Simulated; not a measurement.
Si2N2O:
```xyz
10
Lattice="4.4607 -2.7586 0.0000 4.4607 2.7586 0.0000 0.0000 0.0000 4.8651" Properties=species:S:1:pos:R:3 pbc="T T T"
Si     1.5754     0.8326     1.3189
Si     7.3460    -0.8326     3.7514
Si     7.3460     0.8326     1.3189
Si     1.5754    -0.8326     3.7514
N      1.9461     0.6844     2.9982
N      6.9753    -0.6844     0.5656
N      6.9753     0.6844     2.9982
N      1.9461    -0.6844     0.5656
O      4.4607    -1.5875     1.0608
O      4.4607     1.5875     3.4933
```

Tensor components refer to the Cartesian frame of this cell.

### Question
Give the high-frequency dielectric tensor and the Born effective charge tensors of the independent atoms from DFPT, PBEsol in a plane-wave PAW code.

### Answer

ε∞:
```
3.18  0.00  0.00
0.00  3.44  0.00
0.00  0.00  3.59
```
Z* of atom 1 (Si), rows: field, columns: displacement, in e:
```
 3.31  -0.01   0.04
 0.39   3.28  -0.02
-0.11   0.00   3.42
```
Z* of atom 5 (N), rows: field, columns: displacement, in e:
```
-1.55  -0.51  -0.32
-0.56  -2.68   0.09
-0.25   0.13  -2.79
```
Z* of atom 9 (O), rows: field, columns: displacement, in e:
```
-3.51   0.00   0.00
 0.00  -1.20   0.03
 0.00  -0.02  -1.26
```

Space group Cmc2_1. The first step of the workflow began from a Materials Project structure, measured or hypothetical; the Crystallography Open Database files this formula in space group No. 36, but the cells were not matched. Whether it is the stable phase at ambient conditions was not checked. The PBEsol relaxation kept the symmetry of its start; whether a distortion lowers the energy is not shown.

Potentials: the earlier of the program's two PAW sets. The files were generated under PBE; for other functionals the program regenerates the frozen cores, and for LDA and PBEsol the local potential too.
